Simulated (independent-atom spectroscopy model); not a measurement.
**Photoelectron survey of PrPt₂**

Material: PrPt₂, density 15.4 g/cm³ (from a cell in the Crystallography Open Database). Simulated without chemical shifts from Dirac-Slater cross sections, dipole angular factors and TPP-2M paths; analyser transmission is flat. The TPP-2M gap parameter is set to 0, which shortens the paths if the solid is an insulator. At this photon energy non-dipole terms are ignored and TPP-2M is extrapolated. Listed are full shells bound by more than 14 eV, with kinetic energy above 150 eV and area above 1 % of the strongest (a doublet is listed only if both partners pass the cuts on binding and kinetic energy, and then whole if its stronger partner passes 1 %); Auger lines and the 2s levels of N, O and F are left out, and shallow levels are bands in real solids.

Input settings:

```yaml
task: "xps"
elements: ["Pr", "Pt"]
counts: [1, 2]
density: 15.4   # g/cm^3
photon_energy: 5414.7   # eV
source_analyser_angle: 90   # deg
valence_electrons: 29
tpp_gap_parameter: 0.0   # eV
```

Conditions: photon energy 5414.7 eV, 90° between source and analyser.

| binding energy (eV) | assignment | relative intensity |
| --- | --- | --- |
| 22.3 | Pr 5p | 1.3 |
| 51.7 | Pt 5p3/2 | 5.1 |
| 65.3 | Pt 5p1/2 | 2.9 |
| 71.2 | Pt 4f7/2 | 3.9 |
| 74.5 | Pt 4f5/2 | 3.2 |
| 101.7 | Pt 5s | 2.8 |
| 115.1 | Pr 4d | 4.6 |
| 217.6 | Pr 4p3/2 | 5.7 |
| 236.3 | Pr 4p1/2 | 3.1 |
| 304.5 | Pr 4s | 3.4 |
| 314.6 | Pt 4d5/2 | 25.6 |
| 331.6 | Pt 4d3/2 | 19.4 |
| 519.4 | Pt 4p3/2 | 28.9 |
| 609.1 | Pt 4p1/2 | 15.0 |
| 725.4 | Pt 4s | 12.6 |
| 928.8 | Pr 3d5/2 | 13.2 |
| 948.3 | Pr 3d3/2 | 9.7 |
| 1242.0 | Pr 3p3/2 | 23.1 |
| 1337.0 | Pr 3p1/2 | 12.3 |
| 1511.0 | Pr 3s | 11.3 |
| 2122.0 | Pt 3d5/2 | 100.0 |
| 2202.0 | Pt 3d3/2 | 73.1 |
| 2645.0 | Pt 3p3/2 | 76.3 |
| 3027.0 | Pt 3p1/2 | 33.5 |
| 3296.0 | Pt 3s | 22.6 |
